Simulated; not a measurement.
What settings do to one calculation: Si started on a B site next to H started in the widest void in zincblende BAs, 17 atoms, charge 0

unnamed code (PAW, plane waves), atoms fixed. The base input:

```yaml
crystal:
  lattice:
    - [9.535764, 0.000000, 0.000000]
    - [0.000000, 4.767882, 0.000000]
    - [0.000000, 0.000000, 4.767882]
  atoms:
    - { symbol: B, position: [0.999739, 0.003281, 0.999398] }
    - { symbol: B, position: [0.499990, 0.996716, 0.005276] }
    - { symbol: B, position: [0.251413, 0.495431, 0.004802] }
    - { symbol: B, position: [0.751065, 0.504304, 0.996226] }
    - { symbol: B, position: [0.248845, 0.001138, 0.499070] }
    - { symbol: B, position: [0.750314, 0.998600, 0.491263] }
    - { symbol: B, position: [0.001325, 0.499201, 0.497003] }
    - { symbol: As, position: [0.123707, 0.244411, 0.252230] }
    - { symbol: As, position: [0.625127, 0.247510, 0.240759] }
    - { symbol: As, position: [0.377371, 0.750902, 0.250245] }
    - { symbol: As, position: [0.873972, 0.745064, 0.251711] }
    - { symbol: As, position: [0.372459, 0.259374, 0.756731] }
    - { symbol: As, position: [0.877929, 0.256711, 0.746468] }
    - { symbol: As, position: [0.126776, 0.749632, 0.754200] }
    - { symbol: As, position: [0.626256, 0.748058, 0.750926] }
    - { symbol: Si, position: [0.497636, 0.503736, 0.503077] }
    - { symbol: H, position: [0.627551, 0.878992, 0.247821] }
kpoints:
  mp_grid: { grid: [2, 2, 2], shift: [0.5, 0.5, 0.5] }
hamiltonian:
  xc: pbesol
scf:
  occupations: { method: fermi_dirac, width: 0.01 }
output:
  forces: true
  eigenvalues: true
  stress: true
  populations: true
```

Command:

```sh
dft run in.yaml --threads 8 --pin off --max-ram 13300MiB --runs-dir r --events-out ev --progress --plain
```

It converged in 8 iterations and 1.5 s of wall time on 8 threads of a Platinum 8488C processor, on a host shared with other runs; peak host memory 0.74 GiB; largest force component 3.74 eV/Å, pressure 13.97 GPa. The cutoff was the default, 420 eV. The base isn't a converged reference: it has few k points, and its atoms are unrelaxed. Each run below changes the keys shown and caps the iterations.

```tsv
run	changed	ending	iterations	free energy less the base (meV per atom)	rms change of forces (eV/Å)	change of pressure (GPa)	wall time (s, shared host)
1	accuracy low (cutoff and grids as in the base), max_iter 70, k points a 1×1×2 mesh centred on Γ	converged	8	31.5	0.314	1.42	0.7 CPU
2	width 0.03 eV, max_iter 60, k points a 2×2×1 mesh centred on Γ	converged	10	-30.2	0.349	0.29	0.9 CPU
3	max_iter 9, k points a 3×3×3 mesh centred on Γ	converged	8	-2.6	0.304	0.11	2.8 CPU
4	initial_magnetization 8, mixing algorithm msr1, max_iter 80	converged	15	0.0	0.000	0.00	3.4 CPU
5	n_extra_bands 0, max_iter 70	refused	–	–	–	–	–
6	xc_grid 3 (2 is the default), max_iter 70	converged	8	0.0	0.000	0.00	1.3 CPU
7	mixing algorithm broyden, dispersion d3bj, max_iter 80, k points a 1×1×2 mesh centred on Γ	converged	9	other zero	0.313	-2.22	0.7 CPU
8	accuracy low (cutoff and grids as in the base), mixing beta 0.01, max_iter 90	converged	10	0.0	0.000	0.00	1.3 CPU
9	n_extra_bands 0, max_iter 80, total_charge 1	refused	–	–	–	–	–
10	dispersion rvv10, occupations methfessel_paxton, max_iter 80	refused	–	–	–	–	–
```

«Other zero»: another functional, charge or dispersion term moves the zero of energy, so the difference says nothing of accuracy.

Problem. Which changes leave the result alone, and which of the same physical model moves the forces most?

Solution. The forces move by under 0.002 eV/Å in runs 4, 6, 8. Run 2 (width 0.03 eV, max_iter 60, k points a 2×2×1 mesh centred on Γ) moves them most among the runs with the same functional, charge and dispersion term, by 0.349 eV/Å.

Problem. Why did some runs give no result?

Solution. - run 5: inconsistent input (scf.n_extra_bands, scf.occupations.method): n_bands = 73 leaves no empty band above the 73 bands per channel that the deck's 146 electrons occupy, and the occupations search for the Fermi level (a smearing at a finite width, or …
- run 9: inconsistent input (scf.n_extra_bands, scf.occupations.method): n_bands = 73 leaves no empty band above the 73 bands per channel that the deck's 145 electrons occupy, and the occupations search for the Fermi level (a smearing at a finite width, or …
- run 10: inconsistent input (hamiltonian.dispersion, hamiltonian.xc): `dispersion: rvv10` has no transferable b for PBE exchange — Sabatini et al. (2013) fitted b=6.3 to rPW86, and the PBE refits of Peng & Perdew (2017) are task-dependent (b=6.6 S22 / b=10.0 layered). …

Hardware for the timed runs behind this: 8 threads of Intel Xeon Platinum 8488C. The machines were shared, and the program was a development build.
